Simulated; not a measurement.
A starting guess for IrOs3:

```xyz
4
Lattice="3.7941 0.0000 0.0000 0.0000 3.7941 0.0000 0.0000 0.0000 3.7941" Properties=species:S:1:pos:R:3 pbc="T T T"
Os     0.0000     1.8970     1.8970
Os     1.8970     1.8970     0.0000
Os     1.8970     0.0000     1.8970
Ir     0.0000     0.0000     0.0000
```

What pressure does PBEsol in a plane-wave PAW code find here?

9.1 GPa.

Cell and atoms are relaxed under the start's symmetry. What changes?

The volume grows by 2.1 % and the energy changes by -8 meV/atom; space group Pm-3m. Structure at the end of this first relaxation, on a coarse k-mesh:
```xyz
4
Lattice="3.8204 0.0000 0.0000 0.0000 3.8204 0.0000 0.0000 0.0000 3.8204" Properties=species:S:1:pos:R:3 pbc="T T T"
Os     0.0000     1.9102     1.9102
Os     1.9102     1.9102     0.0000
Os     1.9102     0.0000     1.9102
Ir     0.0000     0.0000     0.0000
```

The start of the workflow was typed in or built on a structure type; neither database checked (COD, Materials Project) lists it. Whether it is the stable phase at ambient conditions was not checked. The cell was relaxed with PBEsol under the symmetry of its start; whether a distortion lowers the energy is not shown. The run is not spin-polarised. Scalar-relativistic: spin–orbit coupling is off unless named, which matters more the heavier the elements.

Potentials: the earlier of the program's two PAW sets. The files were generated under PBE; for other functionals the program regenerates the frozen cores, and for LDA and PBEsol the local potential too.
